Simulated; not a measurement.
Al3Cu2 and its competing phases

Computed with DFT PBE, scalar-relativistic, plane waves, PAW. All cells share a 420 eV cutoff and Γ-centred k meshes spaced at most about 0.3 Å⁻¹ (about 0.25 or finer for metals, 2π included). No spin polarisation.

Formation energies are uncorrected and refer to the elements' standard structures at the same level.

These are static total energies at zero pressure.

The competitors are the elements and 6 reference phases of this chemical system (from databases or known types: Al2Cu, Al3Cu, Al3Cu2, Al4Cu9, AlCu, AlCu3), relaxed at the same level; other known phases may be missing.

The candidate was reached from: random cell.

```xyz
5
Lattice="4.4838 0.0000 0.0000 0.0000 4.6836 0.0000 0.0000 0.0000 5.0956" Properties=species:S:1:pos:R:3 pbc="T T T"
Al    2.2419    0.0000    1.2588
Al    2.2419    0.0000    3.8368
Al    0.0000    0.0000    2.5478
Cu    0.0000    0.0000    0.0000
Cu    0.0000    2.3418    2.5478
```

Question: Into what would it decompose?

Answer: Its formation energy is 0.473 eV/atom. The lowest competing mixture at this composition is this:

```json
{"phase": "AlCu", "space group": "P-1 (No. 2)", "source": "Materials Project", "share of atoms": "0.4000", "ΔE_f (eV/atom)": "-0.220"}
{"phase": "Al2Cu", "space group": "Fm-3m (No. 225)", "source": "Materials Project", "share of atoms": "0.6000", "ΔE_f (eV/atom)": "-0.185"}
```

The mixture lies at -0.199 eV/atom, and the candidate lies 0.67 eV/atom above it. The candidate matches no cell in the subsets of the Crystallography Open Database and the Materials Project at hand. The margin is far too high for a likely synthesis.
